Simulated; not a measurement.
Crystals of one space group, with the same sites and like axis ratios (Fddd), relaxed and computed with an electronic-structure code at the PBE level (PAW).

| crystal | a (Å) | V (Å³/atom) | spin order and moments (μB) | B₀ by P(V) fit (GPa) | ΔH_f (eV/atom) |
|---|---|---|---|---|---|
| Si2Rh | 4.384 | 13.77 | not spin-polarised | 160 | -0.22 |
| CoGe2 | 4.555 | 14.37 | moments vanished | 114 | 0.22 |
| NiGe2 | 4.702 | 15.26 | moments vanished | 95.6 | 0.14 |
| Ge2Rh | [?] | [?] | not spin-polarised | [?] | [?] |
| Ge2Pd | 4.832 | 17.21 | not spin-polarised | 96.0 | -0.07 |
| Ge2Pt | 4.754 | 17.52 | not spin-polarised | 103 | -0.01 |

Question: Some entries are withheld; supply them.

Answer: 
- Ge2Rh, a (Å): 4.702
- Ge2Rh, V (Å³/atom): 15.90
- Ge2Rh, B₀ by P(V) fit (GPa): 122
- Ge2Rh, ΔH_f (eV/atom): -0.08

Constructed cells (a structure type filled with these elements, in neither database checked): Si2Rh, Fddd (Si on 16f, Rh on 8a); CoGe2, Fddd (Ge on 16f, Co on 8a); NiGe2, Fddd (Ge on 16f, Ni on 8a); Ge2Rh, Fddd (Ge on 16f, Rh on 8a); Ge2Pd, Fddd (Ge on 16f, Pd on 8a); Ge2Pt, Fddd (Ge on 16f, Pt on 8a). Began spin-polarised and lost the moments: CoGe2, Fddd (Ge on 16f, Co on 8a); NiGe2, Fddd (Ge on 16f, Ni on 8a). All cells were relaxed under the symmetry of their starts (and spin orders); stability against distortions was not tested throughout. Rows with no word on spin ran without spin polarisation. Scalar-relativistic: spin–orbit coupling is off unless named, which matters more the heavier the elements.

Potentials: the later of the program's two PAW sets.

Formation energies count from the lowest solids of the elements computed at the same level, not from gases.
